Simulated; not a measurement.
# Relaxation of V₃Cr₂Re

Theory: DFT PBE, scalar-relativistic, plane waves, PAW. Settings: 420 eV cutoff, 8×10×10 k-mesh, Gaussian smearing of 0.10 eV, collinear spin.

What was changed: 2 of 3 Re sites taken by Cr, cell and atoms relaxed.

Spin-orbit coupling is left out, which matters for the bands and energies of heavy elements. The starting moments were lost, and the run ended without a moment.

Command:

```bash
dft run input.yaml --threads 1 --pin off --max-ram 2560MiB --backend cpu --events-out ev --progress --plain --runs-dir out
```

Input:

```yaml
crystal:
  lattice:
    - [0.0, 0.0, 4.1206159961]
    - [0.0, -4.2509634153, 0.0]
    - [4.4356788676, 2.1254817076, 0.0]
  atoms:
    - { symbol: V, position: [0.5, 0.1666666667, 0.3333333333] }
    - { symbol: V, position: [0.5, 0.8333333333, 0.6666666667] }
    - { symbol: V, position: [0.5, 0.5, 0.0] }
    - { symbol: Re, position: [0.0, 0.3333333333, 0.6666666667] }
    - { symbol: Cr, position: [0.0, 0.0, 0.0], spin: 3.0 }
    - { symbol: Cr, position: [0.0, 0.6666666667, 0.3333333333], spin: 3.0 }
basis:
  ecutwfc: 420
kpoints:
  mp_grid: { grid: [8, 10, 10] }
hamiltonian:
  xc: pbe
scf:
  occupations: { method: gaussian, width: 0.1 }
output:
  forces: true
  stress: true
  eigenvalues: true
  populations: true
magnetization:
  spin_polarized: true
relax:
  adjacent_minimum: "off"
  f_tol: 0.015
  max_steps: 60
  cell: { stress_tol: 0.15 }
```

F is the free energy. Steps run on the plane waves of an earlier cell, but the last one, and at times one on the way, on a freshly chosen basis, so a repeated geometry can differ a little in energy.

Steps:

```csv
step,F − F(1) (eV),largest force component (eV/Å),V (Å³/atom),P (GPa)
1,0.0000,0.509,12.950,0.50
2,-0.0197,0.038,12.975,-0.37
3,-0.0220,0.048,12.938,0.23
4,-0.0229,0.034,12.938,0.21
5,-0.0230,0.004,12.954,-0.07
6,-0.0231,0.004,12.954,-0.07
```

Relaxed structure:

```
CELL_PARAMETERS angstrom
0.00000 0.00000 4.16452
0.00000 -4.20491 0.00000
4.43840 2.10246 0.00000
ATOMIC_POSITIONS crystal
V 0.50000 0.16388 0.32776
V 0.50000 0.83333 0.66667
V 0.50000 0.50279 0.00558
Re 0.00000 0.33333 0.66667
Cr 0.00000 0.00107 0.00214
Cr 0.00000 0.66559 0.33119
```

It takes space group Cmmm (No. 65, orthorhombic). Conventional cell: a = 4.205 Å, b = 8.877 Å, c = 4.165 Å, α = 90.00°, β = 90.00°, γ = 90.00°. V (site symmetry m2m) has 2 Cr at 2.53 Å and 4 V at 2.54 to 2.59 Å and 2 Re at 2.57 Å as nearest neighbours. Around V (site symmetry mmm) lie 4 Cr at 2.56 Å and 6 V at 2.59 to 2.93 Å and 4 Re at 2.96 Å. Around Re (site symmetry mmm) lie 8 V at 2.57 to 2.96 Å and 6 Cr at 2.58 to 2.95 Å. Around Cr (site symmetry m2m) lie 4 V at 2.53 to 2.56 Å and 2 Cr at 2.56 Å and 2 Re at 2.58 Å.

The run converged. Time: 11 min on 1 thread of Arm Neoverse V2, on a shared host, peak memory 1.1 GiB.